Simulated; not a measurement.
Formation energies at 0 K from the unnamed program at the PBE level (PAW), against the elements in the same set-up, with no fitted corrections:

```json
[
 {"phase": "LiAg3, I4/mmm (Li on 2a, Ag on 4d, Ag on 2b)", "ΔH_f (eV/atom)": "-0.153"},
 {"phase": "LiAg, CsCl type", "ΔH_f (eV/atom)": "-0.226"},
 {"phase": "Li3Ag, Fm-3m (Li on 8c, Li on 4b, Ag on 4a)", "ΔH_f (eV/atom)": "-0.158"}
]
```

Task: Is Li3Ag, Fm-3m (Li on 8c, Li on 4b, Ag on 4a) stable against these phases and the elements?

Result: The lowest competing mixture is 0.50 LiAg + 0.50 Li (fractions of atoms) at -0.113 eV/atom, so it lies 45 meV/atom below it and is stable within this set. The full set behind this holds at least three quarters of the ordered compounds of these elements in the selection from the Crystallography Open Database that was checked; others could change the result.

Standing as an ambient phase not checked: Li3Ag, Fm-3m (Li on 8c, Li on 4b, Ag on 4a); LiAg3, I4/mmm (Li on 2a, Ag on 4d, Ag on 2b); LiAg, CsCl type. Perhaps ordered models of mixed-site phases: Li3Ag, Fm-3m (Li on 8c, Li on 4b, Ag on 4a). All cells were relaxed under the symmetry of their starts (and spin orders); stability against distortions was not tested throughout. Rows with no word on spin ran without spin polarisation. Spin–orbit coupling is left out wherever it is not named.

Potentials: the later of the program's two PAW sets.

Formation energies count from the lowest solids of the elements computed at the same level, not from gases.
